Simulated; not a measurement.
An unnamed-code run. Input:

Unnamed-code input:
```yaml
crystal:
  lattice:
    - [4.1396314767, 0.0, 0.0]
    - [0.0, 4.1396314767, 0.0]
    - [0.0, 0.0, 4.1396314767]
  atoms:
    - { symbol: Cs, position: [0.0, 0.0, 0.0] }
    - { symbol: Br, position: [0.5, 0.5, 0.5] }
kpoints:
  mp_grid: { grid: [7, 7, 7] }
  band_path:
    path:
      - [[0.0, 0.0, 0.0], [0.0, 0.5, 0.0], [0.5, 0.5, 0.0], [0.0, 0.0, 0.0], [0.5, 0.5, 0.5], [0.0, 0.5, 0.0]]  # Γ-X-M-Γ-R-X
      - [[0.5, 0.5, 0.5], [0.5, 0.5, 0.0]]  # R-M
      - [VBM, CBM]
    npoints: 18
basis: { xc_grid: 2 }
hamiltonian:
  xc: lda
  pseudopotentials: { kind: paw }
scf:
  n_extra_bands: 8
  convergence: { dr2_threshold: 0.0000000001 }
  occupations: { method: fixed }
checkpoint: { write: static.run }
output:
  forces: true
  stress: true
  eigenvalues: true
  cutoff_correction: 700 eV
  dos:
    e_range: [-15.0, 12.0]
    de: 0.05
    nscf_kmesh: { grid: [10, 10, 10] }
    projected: { site_lists: { cell: [Br, Cs] } }
```

Output (shortened):

```
Pseudopotentials: kind: paw
Pseudopotential: Cs, paw, valence charge 9
Pseudopotential: Br, paw, valence charge 7
Functional definition: SPW92
Crystal: 2 atoms, lattice volume = 70.939 Å³
Basis set: ecut = 420 eV, 1357 PW (Γ), exchange–correlation on 60×60×60 points (8 copies of the dense FFT grid, shifted against one another)
Bands: 16, of which v1, the nominal top of the filled ones, is band 8 counted from 1 (7 counted from 0)
Symmetry: 48 space group operations
Space group: Pm-3m (ITA 221), of the structure as read, at distance tolerance 4.1e-5 Å
k-points: 20 of 343
PAW frozen core: Cs, regenerated for the run's functional, and the local potential with it
PAW frozen core: Br, regenerated for the run's functional, and the local potential with it
Initial wavefunctions: pseudopotential atomic-orbital guess
Eigensolver: davidson
Functional: x = slater, c = lda
SCF iter   1: F=—  HF=-8202.385122 eV  |F-HF|=—  |Δ(HF+E_count)|=         —  Δρ=3.89e-3  dr2=7.67e-3  ethr=1.77e-3  ⟨swp⟩=5.5  Hψ=1596  notcnv=0  defer=113
all-band conjugate gradients solve this SCF's bands
preconditioner: auto → none
SCF iter   2: F=—  HF=-8202.383566 eV  |F-HF|=—  |Δ(HF+E_count)|=   1.56e-3  Δρ=1.95e-3  dr2=1.47e-3  ethr=4.80e-5  ⟨swp⟩=2.0  Hψ=674  notcnv=0  defer=118
SCF iter   3: F=—  HF=-8202.383459 eV  |F-HF|=—  |Δ(HF+E_count)|=   1.07e-4  Δρ=3.75e-4  dr2=1.41e-4  ethr=9.19e-6  ⟨swp⟩=2.0  Hψ=327  notcnv=0  defer=118
SCF iter   4: F=—  HF=-8202.383426 eV  |F-HF|=—  |Δ(HF+E_count)|=   3.25e-5  Δρ=4.55e-5  dr2=8.79e-7  ethr=8.82e-7  ⟨swp⟩=2.1  Hψ=409  notcnv=0  defer=109
SCF iter   5: F=—  HF=-8202.383426 eV  |F-HF|=—  |Δ(HF+E_count)|=   2.35e-7  Δρ=1.40e-5  dr2=4.64e-8  ethr=5.49e-9  ⟨swp⟩=2.4  Hψ=428  notcnv=0  defer=57
SCF iter   6: F=—  HF=-8202.383426 eV  |F-HF|=—  |Δ(HF+E_count)|=   9.14e-9  Δρ=2.47e-6  dr2=5.26e-9  ethr=2.90e-10  ⟨swp⟩=2.2  Hψ=426  notcnv=0  defer=57
SCF iter   7: F=-8202.383426 eV  HF=-8202.383426 eV  |F-HF|=1.82e-11  |Δ(HF+E_count)|=   2.19e-9  Δρ=2.99e-7  dr2=5.21e-11  ethr=1.00e-12  ⟨swp⟩=10.8  Hψ=2586  notcnv=0
SCF 1 converged in 7 iterations: F = -8202.383426 eV  dr2 = 5.21e-11
NSCF: frozen V_eff on 20 k-points
NSCF: frozen V_eff on 20 k-points
NSCF: frozen V_eff on 20 k-points
NSCF: frozen V_eff on 19 k-points
NSCF: frozen V_eff on 9 k-points
NSCF: frozen V_eff on 3 k-points
NSCF: frozen V_eff on 3 k-points
NSCF: frozen V_eff on 3 k-points
NSCF: frozen V_eff on 3 k-points
NSCF: frozen V_eff on 129 k-points
NSCF: frozen V_eff on 56 k-points
SCF converged after 7 iterations
Free energy (F): -8202.383426 eV
Harris-Foulkes:  -8202.383426 eV  (|F-HF|=1.82e-11)
Internal energy: -8202.383426 eV  (E = F + TS)
E sigma→0 (E₀):  -8202.383426 eV
Estimated correction to a cutoff of 700 eV: -0.001808 eV
Fermi energy:    3.772168 eV
--- Per-component energies (eV) ---
  E_band       = -46.624831
  E_kinetic    = 278.449504
  E_local      = -377.721695  (includes V_loc(G=0)·N_el)
  E_nonlocal   = 104.420723
  E_hartree    = 108.652895
  E_xc         = -435.815074
  E_vxc        = -233.771263  (∫ρ·V_xc dr)
  E_paw        = -7063.589687  (= ΣΔE_a)
  E_vpaw       = -35.307922  (= ΣTr[D̂ρ^β])
  E_aug_tail   = -0.000001  (compensation charges beyond the density's cutoff)
  E_ewald      = -817.257159
  E_core_change = 0.477068  (= ΣΔE_core)
  E_smearing   =  0.000000  (= −TS)
  E_closure    = 0.000000  (closes the sum)
  Σ components = -8202.383426   (vs F -8202.383426, Δ=0.00e0)
  [band-id]    e_kinetic+e_local+e_nonlocal+2·e_hartree+e_vxc+e_vpaw+e_augmentation_tail = -46.624863   (vs E_band -46.624831, Δ=-3.17e-5)
--- Forces (eV/Å), atoms counted from 1 ---
  atom   1  Cs     0.00000000     0.00000000     0.00000000
  atom   2  Br     0.00000000     0.00000000     0.00000000
  max |Σ_I F_I| component: 0.0 eV/Å
--- Stress (GPa, compression-positive) ---
        0.000056       0.000000       0.000000
        0.000000       0.000056       0.000000
        0.000000       0.000000       0.000056
  P = ⅓ Tr σ = 0.0001 GPa (0.001 kbar)
  The stress holds the Pulay correction. Without it, at fixed plane waves, as pw.x and ABINIT print it: P = -0.0123 GPa
  The stress includes an estimate of the error left by incomplete SCF convergence (largest component  0.0000 GPa; it does not cover the PAW one-centre terms).
--- Band table (eV; the first three rows and the last of 20) ---
  k-point 0: bands = ["-15.9285", "-8.8349", "-2.4005", "-2.4005", "-2.4005", "3.7722", "3.7722", "3.7722", "8.3006", "8.3006", "8.3235", "13.1510", "13.1510", "13.1510", "16.1599", "16.1599"]
  k-point 1: bands = ["-15.9123", "-8.8439", "-2.5053", "-2.3700", "-2.3700", "3.3640", "3.7129", "3.7129", "8.4448", "8.8311", "8.9139", "12.9855", "12.9855", "13.2703", "14.5223", "16.4669"]
  k-point 2: bands = ["-15.8753", "-8.8670", "-2.7142", "-2.2995", "-2.2995", "2.6458", "3.5751", "3.5751", "8.8512", "10.1219", "10.1990", "12.8363", "12.8363", "12.9132", "13.5972", "15.6294"]
  k-point 19: bands = ["-15.7125", "-8.6220", "-2.9549", "-2.9269", "-2.9269", "2.3294", "2.3294", "2.4658", "11.5611", "12.1880", "12.1880", "13.0675", "13.0675", "13.2081", "16.1740", "16.1740"]
  band table: 16 of 16 bands, residual norms ≤ 1.0e-3 eV
```

Cost: around 5 core-seconds (rough) on shared cores.

The cell was relaxed with LDA under the symmetry of its start. Spin–orbit coupling is left out wherever it is not named.

Potentials: the later of the program's two PAW sets.

The unnamed code is a plane-wave DFT program.
